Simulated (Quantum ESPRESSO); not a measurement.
## Electric field gradients in LaI$_{3}$

```
CELL_PARAMETERS angstrom
      2.22762    -7.31468     0.00000
      2.22762     7.31468     0.00000
      0.00000     0.00000    10.16119
ATOMIC_POSITIONS crystal
  La 0.25755 0.74245 0.25000
  La 0.74245 0.25755 0.75000
  I  0.64821 0.35179 0.43370
  I  0.35179 0.64821 0.56630
  I  0.35179 0.64821 0.93370
  I  0.64821 0.35179 0.06630
  I  0.08582 0.91418 0.75000
  I  0.91418 0.08582 0.25000
```
The geometry is a computed Materials Project entry, not a measured one. It is LaI3 in Cmcm; whether this form has been observed was not checked. Stability against distortions was not tested. The run has no spin polarisation.

Computed: field gradients by the PAW reconstruction of the field gradient on a scalar-relativistic PBE ground state (a modified build of Quantum ESPRESSO, JTH datasets), 30 Ha, k-mesh 5×5×3 through Γ.

```tsv
site	site symmetry	Vzz (10²¹ V/m²)	η_Q	∣C_Q∣ (MHz)
La (atoms 1, 2)	m2m	-5.81	0.15	28.1 (¹³⁹La)
I1 (atoms 3, 4, 5, 6)	m	-9.88	0.79	166 (¹²⁷I)
I2 (atoms 7, 8)	m2m	-19.46	0.06	327 (¹²⁷I)
```

Quadrupole moments taken as inputs (sizes, barn, from the tables of PySCF and pymatgen): ¹³⁹La 0.2, ¹²⁷I 0.696.

Principal values are ordered |Vxx| ≤ |Vyy| ≤ |Vzz|, η = (Vxx − Vyy)/Vzz, and C_Q = eQVzz/h is given by its size. Cores are frozen. La, I had no test against all-electron runs. Spin–orbit coupling is left out, a limit on La, I. Static lattice: thermal averaging is not included.
